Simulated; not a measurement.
The relaxed structure here is a generated cell of ScCo: the first start was made by placing the elements on the sites of a structure type, and the end was not matched to a known phase here, so it may be hypothetical.

A relaxed structure of ScCo. Space group P6₃/mmc (No. 194), NiAs type. Method: PBE (plane waves to 420 eV, PAW, scalar-relativistic).

```cif
data_Co2Sc2
_chemical_formula_sum 'Co2 Sc2'
_space_group_name_H-M_alt 'P63/mmc'
_space_group_IT_number 194
_space_group_name_Hall '-P 6c 2c'
_cell_length_a 4.21617
_cell_length_b 4.21617
_cell_length_c 4.52466
_cell_angle_alpha 90.000
_cell_angle_beta 90.000
_cell_angle_gamma 120.000
loop_
_atom_site_label
_atom_site_type_symbol
_atom_site_symmetry_multiplicity
_atom_site_Wyckoff_symbol
_atom_site_fract_x
_atom_site_fract_y
_atom_site_fract_z
_atom_site_occupancy
Co1 Co 2 a 0.00000 0.00000 0.00000 1
Sc1 Sc 2 c 0.33333 0.66667 0.25000 1
```

For ScCo, the volume per atom is 17.41 Å³ and the band gap comes out as zero (metallic). The density of states at the Fermi level comes out as about 0.60 states/eV/atom (0.05 eV Fermi–Dirac broadening, 13×13×10 k-mesh) and the magnetic moment is net 0.26 μB/atom, ferrimagnetic. The shortest distances comes out as Co–Co 2.26 Å; Co–Sc 2.68 Å; Sc–Sc 3.32 Å and the k-mesh is 13×13×10.

Spin state reached: ferrimagnetic (net 0.26 μB/atom), from parallel starting moments; other spin orders were not run from this start.

The run could not lose the symmetry of its start; a randomly shaken copy of 8 atoms returns to this structure.

All atoms sit on sites fixed by symmetry, so only the cell could relax.
